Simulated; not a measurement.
## Does relaxation matter for the field gradients of SnO2 with Zr replacing Sn?

Start: a supercell of SnO2 (rutile type, P4_2/mnm) built from a refined structure from the COD, with all atoms left at the host's positions.

Space group Pmmm (No. 47); a = 6.7005, b = 6.7005, c = 9.5595 Å.

```
site  Wyckoff  site symmetry       x       y       z
  Zr       1a            mmm  0.0000  0.0000  0.0000
 Sn2       2q            mm2  0.0000  0.0000  0.3333
 Sn4       1f            mmm  0.5000  0.5000  0.0000
 Sn5       2t            mm2  0.5000  0.5000  0.3333
 Sn7       2s            mm2  0.5000  0.0000  0.1667
 Sn8       1d            mmm  0.5000  0.0000  0.5000
Sn10       2r            mm2  0.0000  0.5000  0.1667
Sn11       1g            mmm  0.0000  0.5000  0.5000
 O13       2i            2mm  0.3071  0.0000  0.0000
 O14       4w            .m.  0.3071  0.0000  0.3333
 O16       2k            2mm  0.8071  0.5000  0.0000
 O17       4x            .m.  0.8071  0.5000  0.3333
 O19       4v            m..  0.5000  0.3071  0.1667
 O20       2p            m2m  0.5000  0.3071  0.5000
 O22       4u            m..  0.0000  0.8071  0.1667
 O23       2n            m2m  0.0000  0.8071  0.5000
```

One atom of each set is listed.

Method: Kohn–Sham DFT, PBE, plane waves and PAW, scalar-relativistic, 420 eV cutoff, Γ-centred 3×3×2 k-points, Fermi–Dirac smearing 0.01 eV.

The largest force at the start is 0.72 eV/Å. Relaxing the ions at fixed cell moves them by 0.028 Å at most (atom 34, O) and 0.014 Å rms.

```
site  moved (Å)                   first shell before                    first shell after  V_zz before (10²¹ V/m²)  η before
  Zr      0.000                   6 O at 2.05–2.06 Å                   6 O at 2.06–2.08 Å                     8.93      0.63
 Sn2      0.010                   6 O at 2.05–2.06 Å                   6 O at 2.05–2.06 Å                    -4.68      0.77
 Sn4      0.000                   6 O at 2.05–2.06 Å                   6 O at 2.05–2.06 Å                    -5.68      0.84
 Sn5      0.001                   6 O at 2.05–2.06 Å                   6 O at 2.04–2.06 Å                    -5.49      0.98
 Sn7      0.002                   6 O at 2.05–2.06 Å                   6 O at 2.05–2.06 Å                    -6.31      0.81
 Sn8      0.000                   6 O at 2.05–2.06 Å                   6 O at 2.04–2.06 Å                    -5.49      0.98
Sn10      0.012                   6 O at 2.05–2.06 Å                   6 O at 2.04–2.07 Å                     5.64      0.99
Sn11      0.000                   6 O at 2.05–2.06 Å                   6 O at 2.04–2.06 Å                    -5.66      0.89
 O13      0.003       2 Sn at 2.05 Å, 1 Zr at 2.06 Å       2 Sn at 2.05 Å, 1 Zr at 2.06 Å                    -6.93      0.93
 O22      0.028  2 Sn at 2.05–2.06 Å, 1 Zr at 2.05 Å  2 Sn at 2.04–2.06 Å, 1 Zr at 2.08 Å                     7.36      0.77
```

**Question.** What are V_zz and η after the relaxation?

**Answer.** 

```tsv
site	V_zz after	η after	change of V_zz
Zr	9.48	0.06	+0.55
Sn2	4.26	0.57	–
Sn4	5.58	0.59	–
Sn5	5.94	0.35	–
Sn7	6.14	0.71	–
Sn8	6.01	0.36	–
Sn10	6.47	0.21	+0.83
Sn11	5.35	0.61	–
O13	-6.84	0.91	+0.09
O22	7.55	0.80	+0.19
```

The largest change of V_zz along a kept axis is on Sn10, from 5.64 to 6.47. The whole tensor moves most on Zr, by 2.78 along its most changed direction. In per cent, |V_zz| changes by +6 on Zr, +15 on Sn, -1 to +3 on O (all sites that start above 0.5, bar those whose gradient vanishes or changes sign or whose main axis turns by over 40°). Where |V_zz| stays above 0.1 and the axes keep their order, η moves most on Sn10, from 0.99 to 0.21. On Sn7, Sn4, Sn11, Sn8, Sn5, Sn2 the largest principal value lies along another axis in the second run, so the two V_zz can't be compared directly. The table leaves out 6 of the 16 sites, with |V_zz| up to 10.69; their tensors move by 0.41 at most along any direction. The statements above cover all sites.

The defect repeats with the cell of 36 atoms, so it feels its images: sites between two images don't show the values beside a lone defect, and zeros or small values of η there can come from the images' arrangement. O and Sn carry a gradient in the pure host already, so the values there aren't the defect's effect alone. Without spin–orbit coupling (the program notes it for Sn and Zr) the gradients can shift by some per cent, and by up to a factor of two, as the program warns. The cell keeps the host's lattice, where the PBE pressure is 12 GPa.
Before: The neighbours have not yet relaxed around the defect (largest force 0.72 eV/Å), so a real crystal will differ.
After: The relaxation keeps the site symmetry mmm of the start, so the impurity can't leave its site; a start off the site could end lower.

Of two timed runs behind this (inputs of 36 atoms), the shorter needed 52 s of wall time and the longer 2 min, on one thread of Intel Xeon Platinum 8488C (Sapphire Rapids). Launch command: `dft run input.yaml --threads 1 --pin off --max-ram 3072MiB --backend cpu --events-out ev --progress --plain --runs-dir out`. The machines were shared with other jobs. The program was a development build.
